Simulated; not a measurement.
Values for one crystal, relaxed and computed with plane-wave PAW r²SCAN; other levels are named.

```yaml
volume_per_atom: 11.19 Å³
band_gap: 1.19 eV (indirect)
Gap with spin–orbit coupling: 1.19 eV
Formation energy from the elements (no fitted shifts): 0.17 eV/atom
Hole effective mass with spin–orbit coupling: 0.29, 0.83, 18 mₑ (principal values)
electron_effective_mass: 0.14 mₑ (isotropic)
valence_band_maximum: on the Γ–S0 line, 58 % of the way from Γ (k = -0.003, 0.198, -0.201)
```

**Question.** Which of these materials gives this?
A) ZnSnN2, R-3m (Zn on 3a, Sn on 3b, N on 6c)
B) SnSe2, CdI2 type
C) AlN, rock salt
D) TeO2, P2_12_12_1 (Te on 4a, O on 4a, O on 4a)

**Answer.** A, ZnSnN2, R-3m (Zn on 3a, Sn on 3b, N on 6c)

The start of the workflow was typed in or built on a structure type; neither database checked (COD, Materials Project) lists it. Whether it is the stable phase at ambient conditions was not checked. Symmetry was held in the r²SCAN relaxation; whether a distortion lowers the energy is not shown. Its formation energy is positive at this level, so the cell may be metastable or incomplete. The references are the lowest solids computed at this level, not always the standard phases (solids in place of the gases). Scalar-relativistic: spin–orbit coupling is off unless named, which matters more the heavier the elements.

Potentials: the earlier of the program's two PAW sets.
